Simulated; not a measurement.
A starting guess for VBiO$_{4}$:

```
CELL_PARAMETERS angstrom
     -2.57350     2.57350     5.86080
      2.57350    -2.57350     5.86080
      2.57350     2.57350    -5.86080
ATOMIC_POSITIONS crystal
  Bi 0.75000 0.25000 0.50000
  Bi 0.00000 0.00000 0.00000
  V  0.25000 0.75000 0.50000
  V  0.50000 0.50000 0.00000
  O  0.57690 0.96590 0.88600
  O  0.71590 0.32990 0.88900
  O  0.07990 0.69090 0.11400
  O  0.44090 0.82690 0.11100
  O  0.17310 0.28410 0.61400
  O  0.03410 0.92010 0.61100
  O  0.67010 0.55910 0.38600
  O  0.30910 0.42310 0.38900
```

Spin-polarised; directions of the starting spins, atom by atom: 0 0 ↑ ↑ 0 0 0 0 0 0 0 0.

Problem. What pressure and largest force component does the unnamed program at the r²SCAN level (PAW) find here?

Solution. -2.5 GPa and 0.03 eV/Å.

Problem. Cell and atoms are relaxed under the start's symmetry. What changes?

Solution. The volume shrinks by 1.9 % and the energy changes by -2 meV/atom; space group I4_1/a. Structure at the end of this first relaxation, on a 7×7×7 k-mesh:
```
CELL_PARAMETERS angstrom
     -2.56103     2.56103     5.80810
      2.56103    -2.56103     5.80810
      2.56103     2.56103    -5.80810
ATOMIC_POSITIONS crystal
  Bi 0.75000 0.25000 0.50000
  Bi 0.00000 0.00000 0.00000
  V  0.25000 0.75000 0.50000
  V  0.50000 0.50000 0.00000
  O  0.57752 0.96814 0.88812
  O  0.71814 0.33002 0.89062
  O  0.08002 0.68940 0.11188
  O  0.43940 0.82752 0.10938
  O  0.17248 0.28186 0.61188
  O  0.03186 0.91998 0.60938
  O  0.66998 0.56060 0.38812
  O  0.31060 0.42248 0.39062
```

Symmetry was held in the r²SCAN relaxation. The workflow began spin-polarised and lost its moments. No Hubbard U is applied. Scalar-relativistic: spin–orbit coupling is off unless named, which matters more the heavier the elements.

Potentials: the later of the program's two PAW sets.
